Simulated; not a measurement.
A run. Input:

Input:
```yaml
crystal:
  lattice:
    - [0.0, 3.7610984774, 3.7610984774]
    - [3.7610984774, 0.0, 3.7610984774]
    - [3.7610984774, 3.7610984774, 0.0]
  atoms:
    - { symbol: Ce, position: [0.0, 0.0, 0.0] }
    - { symbol: Ce, position: [0.25, 0.25, 0.25] }
    - { symbol: Ru, position: [0.625, 0.625, 0.625] }
    - { symbol: Ru, position: [0.125, 0.625, 0.625] }
    - { symbol: Ru, position: [0.625, 0.625, 0.125] }
    - { symbol: Ru, position: [0.625, 0.125, 0.625] }
kpoints:
  mp_grid: { grid: [10, 10, 10] }
hamiltonian:
  xc: r2scan
  pseudopotentials: { kind: paw }
scf:
  occupations: { method: gaussian, width: 0.1 }
relax:
  f_tol: 0.01
  max_steps: 60
  cell: { stress_tol: 0.015 }
output: { eigenvalues: true }
```

Output (shortened):

```
Pseudopotential: Ce, paw, valence charge 12
Pseudopotential: Ru, paw, valence charge 16
Functional definition: r2SCAN
this run first makes a single point of its starting geometry, whose open f shells choose their order, for its own SCFs to start from. `scf.lower_state_search …
Crystal: 6 atoms, lattice volume = 106.408 Å³
Basis set: ecut = 500 eV, 2733 PW (Γ), exchange–correlation on 160×160×160 points (64 copies of the dense FFT grid, shifted against one another)
Bands: 63, of which v1, the nominal top of the filled ones, is band 44 counted from 1 (43 counted from 0)
Symmetry: 48 space group operations
Space group: Fd-3m (ITA 227), of the structure as read, at distance tolerance 4.7e-5 Å
k-points: 47 of 1000
Mixer restart at iter 7: flushing history
iteration 7: the lowest order of the open f orbitals that was found in this iteration's bands is taken; no other order was found there
Mixer restart at iter 9: flushing history
SCF 1 converged in 14 iterations: F = -36743.808888 eV  dr2 = 3.99e-8
this run first made a single point of its starting geometry. It occupied open shells automatically (`scf.initial_density.shell_occupations`) …
Crystal: 6 atoms, lattice volume = 106.408 Å³
Stability of the state it starts from, as read at its close in the unpolarized treatment …
SCF 2 converged in 3 iterations: F = -36743.808888 eV  dr2 = 4.12e-10
relax step   1: F+E_penalty+E_count = -36743.80888805 eV  Δ(F+E_penalty+E_count) = +0.000e0 eV  max|allowed force component| = 1.272e-17 eV/Å  Δτ_max = 0.0000 Å  P = -0.035 GPa  Ω = 106.408 Å³  (3 SCF iters, dr2 threshold 1.00e-7 eV, accepted)
Crystal: 6 atoms, lattice volume = 106.356 Å³
SCF 3 converged in 8 iterations: F = -36743.808913 eV  dr2 = 2.03e-10
relax step   2: F+E_penalty+E_count = -36743.80891264 eV  Δ(F+E_penalty+E_count) = -2.459e-5 eV  max|allowed force component| = 4.780e-17 eV/Å  Δτ_max = 0.0000 Å  P = +0.052 GPa  Ω = 106.356 Å³  energy of the carried Pulay correction = +2.727e-5 eV  (8 SCF …
Crystal: 6 atoms, lattice volume = 106.387 Å³
SCF 4 converged in 10 iterations: F = -36743.808901 eV  dr2 = 2.43e-12
relax step   3: F+E_penalty+E_count = -36743.80890139 eV  Δ(F+E_penalty+E_count) = -1.334e-5 eV  max|allowed force component| = 9.406e-17 eV/Å  Δτ_max = 0.0000 Å  P =  0.000 GPa  Ω = 106.387 Å³  energy of the carried Pulay correction = +1.103e-5 eV  (10 SCF iters, accepted)
Crystal: 6 atoms, lattice volume = 106.387 Å³
SCF 5 converged in 7 iterations: F = -36743.808893 eV  dr2 = 2.77e-12
relax step   4: F+E_penalty+E_count = -36743.80889321 eV  Δ(F+E_penalty+E_count) = +8.187e-6 eV  max|allowed force component| = 9.560e-17 eV/Å  Δτ_max = 0.0000 Å  P =  0.000 GPa  Ω = 106.387 Å³  stress off target by 8.49e-5 GPa  SCF on the basis re-selected …
SCF converged after 7 iterations
Stability not checked: this state was not tested for a lower state beside it, because too few of the mixer's solves of this state at the end of the SCF gave a …
Free energy (F): -36743.808893 eV
Harris-Foulkes:  -36743.808893 eV  (|F-HF|=0.00e0)
Internal energy: -36743.764596 eV  (E = F + TS)
E sigma→0 (E₀):  -36743.786744 eV
Entropy (-TS):   -0.044297 eV (-7.383 meV/atom)
Fermi energy:    19.946399 eV
--- Per-component energies (eV) ---
  E_band       = -352.497568
  E_kinetic    = 2822.244354
  E_local      = -7112.304058  (includes V_loc(G=0)·N_el)
  E_nonlocal   = 1270.274225
  E_hartree    = 2508.204841
  E_xc         = -1183.486860
  E_vxc        = -1635.513409  (∫ρ·V_xc dr)
  E_paw        = -24903.657424  (= ΣΔE_a)
  E_vpaw       = -819.773737  (= ΣTr[D̂ρ^β])
  E_aug_tail   = 0.000371  (compensation charges beyond the density's cutoff)
  E_vtau       = 106.164951  (kinetic-family band-sum trace: ∫τ·v_τ [+ j·A + Jᵃ·Aᵃ] dr)
  E_ewald      = -10143.960975
  E_core_change = -1.079069  (= ΣΔE_core)
  E_smearing   = -0.044297  (= −TS)
  E_closure    =  0.000000  (closes the sum)
  Σ components = -36743.808893   (vs F -36743.808893, Δ=0.00e0)
--- Forces (eV/Å), atoms counted from 1 ---
  atom   1  Ce     0.00000000     0.00000000     0.00000000
  atom   2  Ce     0.00000000     0.00000000     0.00000000
  atom   3  Ru     0.00000000     0.00000000     0.00000000
  atom   4  Ru     0.00000000     0.00000000     0.00000000
  atom   5  Ru     0.00000000     0.00000000     0.00000000
  atom   6  Ru     0.00000000     0.00000000     0.00000000
  max |Σ_I F_I| component: 9.25e-18 eV/Å
--- Stress (GPa, compression-positive) ---
       -0.000085       0.000000       0.000000
        0.000000      -0.000085       0.000000
        0.000000       0.000000      -0.000085
  P = ⅓ Tr σ = -0.0001 GPa (-0.001 kbar)
--- Band table (eV; the first three rows and the last of 47) ---
  k-point 0: bands = ["-54.6828", "-54.5380", "-54.5380", "-54.5380", "-24.6176", "-24.0795", "-24.0795", "-24.0795", "-23.9008", "-23.9008", "-23.5381", "-23.5381", "-23.5381", "-23.5073", "-23.5073", "-23.5073", "-15.9112", "-15.4243", "1.2836", "1.2836", …
  k-point 1: bands = ["-54.6802", "-54.5407", "-54.5380", "-54.5380", "-24.6018", "-24.0762", "-24.0722", "-24.0722", "-23.8972", "-23.8972", "-23.5470", "-23.5470", "-23.5381", "-23.5287", "-23.5099", "-23.5099", "-15.9013", "-15.4337", "1.2771", "1.2771", …
  k-point 2: bands = ["-54.6728", "-54.5482", "-54.5380", "-54.5380", "-24.5586", "-24.0647", "-24.0533", "-24.0533", "-23.8847", "-23.8847", "-23.5896", "-23.5771", "-23.5771", "-23.5381", "-23.5129", "-23.5129", "-15.8736", "-15.4601", "1.2609", "1.2609", …
  k-point 46: bands = ["-54.6108", "-54.6108", "-54.5381", "-54.5381", "-24.2159", "-24.2159", "-23.9207", "-23.9207", "-23.8051", "-23.8051", "-23.7741", "-23.7741", "-23.6350", "-23.6350", "-23.5713", "-23.5713", "-15.6640", "-15.6640", "1.0695", "1.0695", …
--- Relaxed structure (3 steps of the walk, 2 accepted, 1 SCFs on fresh bases) ---
  F+E_penalty+E_count = -36743.80889321 eV   max|allowed force component| = 9.560e-17 eV/Å   (the final SCF, on the basis selected at the relaxed cell)
  cell:  # Å, volume = 106.3869 Å³
    - [0.0, 3.760850697365687, 3.760850697365687]
    - [3.760850697365687, 0.0, 3.760850697365687]
    - [3.760850697365687, 3.760850697365687, 0.0]
  atoms:
    - { symbol: Ce, position: [0.0, 0.0, 0.0] }
    - { symbol: Ce, position: [0.25, 0.25, 0.25] }
    - { symbol: Ru, position: [0.625, 0.625, 0.625] }
    - { symbol: Ru, position: [0.125, 0.625, 0.625] }
    - { symbol: Ru, position: [0.625, 0.625, 0.125] }
    - { symbol: Ru, position: [0.625, 0.125, 0.625] }
```

Cost: very roughly 5 core-minutes on shared cores.

The first step of the workflow began from a Materials Project structure, measured or hypothetical; the Crystallography Open Database files this formula in space group No. 227, but the cells were not matched. Its standing as an ambient phase is unchecked. The r²SCAN relaxation kept the symmetry of its start; whether a distortion lowers the energy is not shown. The run is not spin-polarised. The 4f shell is in the valence. No Hubbard U is applied. Spin–orbit coupling is left out wherever it is not named.

Potentials: the later of the program's two PAW sets.

The program is a plane-wave DFT code.
